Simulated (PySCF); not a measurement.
A molecule has these computed properties:

dipole moment (PBE/def2-TZVP, PySCF; gas phase, geometry B3LYP-D3(BJ)/def2-SVP): 1.26 D
orbital gap (PBE0/def2-TZVP, PySCF; gas phase, geometry B3LYP-D3(BJ)/def2-SVP): 6.72 eV
mean static polarisability (PBE0/def2-TZVP, PySCF; gas phase, geometry B3LYP-D3(BJ)/def2-SVP): 68.6 bohr³
highest occupied level (PBE/def2-TZVP, PySCF; gas phase, geometry B3LYP-D3(BJ)/def2-SVP): -5.91 eV
dipole moment (PBE0/def2-TZVP, PySCF; gas phase, geometry B3LYP-D3(BJ)/def2-SVP): 1.32 D
mean static polarisability (PBE/def2-TZVP, PySCF; gas phase, geometry B3LYP-D3(BJ)/def2-SVP): 70.6 bohr³
highest occupied level (PBE0/def2-TZVP, PySCF; gas phase, geometry B3LYP-D3(BJ)/def2-SVP): -7.11 eV
orbital gap (PBE/def2-TZVP, PySCF; gas phase, geometry B3LYP-D3(BJ)/def2-SVP): 4.48 eV

Problem. Which substance is it?
(A) C3H6BrF (SMILES CC[C@H](F)Br)
(B) CH3F3OSi (SMILES OC[Si](F)(F)F)
(C) C3H3BrClF (SMILES C/C(Br)=C(\F)Cl)
(D) Br2ClGa (SMILES [Cl][Ga]([Br])[Br])

Solution. C, C3H3BrClF (SMILES C/C(Br)=C(\F)Cl). The others differ: CH3F3OSi (SMILES OC[Si](F)(F)F) has orbital gap 6.05 eV (PBE/def2-TZVP, PySCF) and highest occupied level -6.75 eV (PBE/def2-TZVP, PySCF); Br2ClGa (SMILES [Cl][Ga]([Br])[Br]) has dipole moment 0.35 D (PBE0/def2-TZVP, PySCF) and highest occupied level -8.85 eV (PBE0/def2-TZVP, PySCF); C3H6BrF (SMILES CC[C@H](F)Br) has orbital gap 5.52 eV (PBE/def2-TZVP, PySCF) and highest occupied level -6.77 eV (PBE/def2-TZVP, PySCF).
